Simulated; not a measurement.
Geometry optimisation: input, command and trajectory.

```yaml
crystal:
  lattice:
    - [2.6251713767, -2.6568596015, 0.0]
    - [2.6251713767, 2.6568596015, 0.0]
    - [0.0, 0.0, 3.7402007883]
  atoms:
    - { symbol: Cd, position: [0.5, 0.5, 0.0] }
    - { symbol: C, position: [0.0, 0.0, 0.5] }
    - { symbol: O, position: [0.0, 0.0, 0.0] }
    - { symbol: O, position: [0.0, 0.5, 0.5] }
    - { symbol: O, position: [0.5, 0.0, 0.5] }
basis:
  ecutwfc: 420
kpoints:
  mp_grid: { grid: [6, 6, 6] }
hamiltonian:
  xc: pbe
scf:
  occupations: { method: gaussian, width: 0.1 }
  lower_state_search: "off"
output:
  forces: true
  stress: true
  eigenvalues: true
relax:
  adjacent_minimum: "off"
  f_tol: 0.04
  max_steps: 70
  cell: { stress_tol: 0.4 }
```

```bash
dft run input.yaml --threads 1 --pin off --max-ram 2560MiB --backend cpu --events-out ev --progress --plain --runs-dir out
```

All numbers below come from an electronic-structure code, DFT PBE, scalar-relativistic, plane waves, PAW.

Of 37 frames 10 are shown, positions in Å and forces in eV/Å; the SCF threshold varies from step to step. Steps run on the plane waves of an earlier cell, with a Pulay correction in the pressure. The basis is chosen afresh for the last frame, the zero of the energies, and at times for earlier ones too; energy and pressure step there, also at an unchanged geometry. Here that happened at steps 15 (-15 meV/atom, 1.7 GPa), 20 (-12 meV/atom, 1.5 GPa), 25 (-10 meV/atom, 0.7 GPa), 29 (-7 meV/atom, 0.5 GPa); the frames before carry an error of that size. The mark taken_back stands on steps that the optimiser undid. The end is built of layers, and without a dispersion correction their distances are poorly fixed.

```xyz
5
Lattice="2.6252 -2.6569 0.0000 2.6252 2.6569 0.0000 0.0000 0.0000 3.7402" Properties=species:S:1:pos:R:3:forces:R:3 pbc="T T T" step=1 free_energy_over_end_meV_per_atom=246.96 pressure_GPa=-18.42
Cd    2.6252    0.0000    0.0000    0.0000    0.0000    0.0000
C     0.0000    0.0000    1.8701    0.0000    0.0000    0.0000
O     0.0000    0.0000    0.0000    0.0000    0.0000    0.0000
O     1.3126    1.3284    1.8701    0.0000    0.0000    0.0000
O     1.3126   -1.3284    1.8701    0.0000    0.0000    0.0000
5
Lattice="2.5020 -2.5024 0.0000 2.5020 2.5024 0.0000 0.0000 0.0000 3.5555" Properties=species:S:1:pos:R:3:forces:R:3 pbc="T T T" step=5 free_energy_over_end_meV_per_atom=137.46 pressure_GPa=-0.04
Cd    2.5020    0.0000    0.0000    0.0000    0.0000    0.0000
C     0.0000    0.0000    1.7778    0.0000    0.0000    0.0000
O     0.0000    0.0000    0.0000    0.0000    0.0000    0.0000
O     1.2510    1.2512    1.7778    0.0000    0.0000    0.0000
O     1.2510   -1.2512    1.7778    0.0000    0.0000    0.0000
5
Lattice="2.4332 -2.4357 0.0000 2.4332 2.4357 0.0000 0.0000 0.0000 3.7550" Properties=species:S:1:pos:R:3:forces:R:3 pbc="T T T" step=9 free_energy_over_end_meV_per_atom=124.28 pressure_GPa=-0.73
Cd    2.4332    0.0000    0.0000    0.0000    0.0000    0.0000
C     0.0000    0.0000    1.8775    0.0000    0.0000    0.0000
O     0.0000    0.0000    0.0000    0.0000    0.0000    0.0000
O     1.2166    1.2178    1.8775    0.0000    0.0000    0.0000
O     1.2166   -1.2178    1.8775    0.0000    0.0000    0.0000
5
Lattice="2.1850 -2.1751 0.0000 2.1850 2.1751 0.0000 0.0000 0.0000 4.4711" Properties=species:S:1:pos:R:3:forces:R:3 pbc="T T T" step=13 free_energy_over_end_meV_per_atom=135.94 pressure_GPa=20.41 taken_back
Cd    2.1850    0.0000    0.0000    0.0000    0.0000    0.0000
C     0.0000    0.0000    2.2356    0.0000    0.0000    0.0000
O     0.0000    0.0000    0.0000    0.0000    0.0000    0.0000
O     1.0925    1.0876    2.2356    0.0000    0.0000    0.0000
O     1.0925   -1.0876    2.2356    0.0000    0.0000    0.0000
5
Lattice="2.2659 -2.2660 0.0000 2.2659 2.2660 0.0000 0.0000 0.0000 4.5610" Properties=species:S:1:pos:R:3:forces:R:3 pbc="T T T" step=17 free_energy_over_end_meV_per_atom=45.43 pressure_GPa=1.32
Cd    2.2659    0.0000    0.0000    0.0000    0.0000    0.0000
C     0.0000    0.0000    2.2805    0.0000    0.0000    0.0000
O     0.0000    0.0000    0.0000    0.0000    0.0000    0.0000
O     1.1329    1.1330    2.2805    0.0000    0.0000    0.0000
O     1.1329   -1.1330    2.2805    0.0000    0.0000    0.0000
5
Lattice="2.2327 -2.2323 0.0000 2.2327 2.2323 0.0000 0.0000 0.0000 4.9591" Properties=species:S:1:pos:R:3:forces:R:3 pbc="T T T" step=21 free_energy_over_end_meV_per_atom=23.87 pressure_GPa=1.56
Cd    2.2327    0.0000    0.0000    0.0000    0.0000    0.0000
C     0.0000    0.0000    2.4795    0.0000    0.0000    0.0000
O     0.0000    0.0000    0.0000    0.0000    0.0000    0.0000
O     1.1163    1.1161    2.4795    0.0000    0.0000    0.0000
O     1.1163   -1.1161    2.4795    0.0000    0.0000    0.0000
5
Lattice="2.2246 -2.2245 0.0000 2.2246 2.2245 0.0000 0.0000 0.0000 5.1920" Properties=species:S:1:pos:R:3:forces:R:3 pbc="T T T" step=25 free_energy_over_end_meV_per_atom=13.24 pressure_GPa=0.77
Cd    2.2246    0.0000    0.0000    0.0000    0.0000    0.0000
C     0.0000    0.0000    2.5960    0.0000    0.0000    0.0000
O     0.0000    0.0000    0.0000    0.0000    0.0000    0.0000
O     1.1123    1.1123    2.5960    0.0000    0.0000    0.0000
O     1.1123   -1.1123    2.5960    0.0000    0.0000    0.0000
5
Lattice="2.2111 -2.2111 0.0000 2.2111 2.2111 0.0000 0.0000 0.0000 5.5675" Properties=species:S:1:pos:R:3:forces:R:3 pbc="T T T" step=29 free_energy_over_end_meV_per_atom=5.05 pressure_GPa=0.49
Cd    2.2111    0.0000    0.0000    0.0000    0.0000    0.0000
C     0.0000    0.0000    2.7837    0.0000    0.0000    0.0000
O     0.0000    0.0000    0.0000    0.0000    0.0000    0.0000
O     1.1056    1.1056    2.7837    0.0000    0.0000    0.0000
O     1.1056   -1.1056    2.7837    0.0000    0.0000    0.0000
5
Lattice="2.2044 -2.2043 0.0000 2.2044 2.2043 0.0000 0.0000 0.0000 5.9591" Properties=species:S:1:pos:R:3:forces:R:3 pbc="T T T" step=33 free_energy_over_end_meV_per_atom=1.42 pressure_GPa=0.07
Cd    2.2044    0.0000    0.0000    0.0000    0.0000    0.0000
C     0.0000    0.0000    2.9795    0.0000    0.0000    0.0000
O     0.0000    0.0000    0.0000    0.0000    0.0000    0.0000
O     1.1022    1.1022    2.9795    0.0000    0.0000    0.0000
O     1.1022   -1.1022    2.9795    0.0000    0.0000    0.0000
5
Lattice="2.2030 -2.2030 0.0000 2.2030 2.2030 0.0000 0.0000 0.0000 6.0800" Properties=species:S:1:pos:R:3:forces:R:3 pbc="T T T" step=37 free_energy_over_end_meV_per_atom=0.00 pressure_GPa=0.02
Cd    2.2030    0.0000    0.0000    0.0000    0.0000    0.0000
C     0.0000    0.0000    3.0400    0.0000    0.0000    0.0000
O     0.0000    0.0000    0.0000    0.0000    0.0000    0.0000
O     1.1015    1.1015    3.0400    0.0000    0.0000    0.0000
O     1.1015   -1.1015    3.0400    0.0000    0.0000    0.0000
```

The start puts this composition into another compound's structure type, which needn't suit it. At the end the space group is P4/mmm (tolerance 0.05 Å).

Time: 2.6 min on 1 thread of Arm Neoverse V1 (shared host), peak memory 0.37 GiB.

The k mesh is coarse. Spin polarisation was left out, and a magnetic state may lie lower.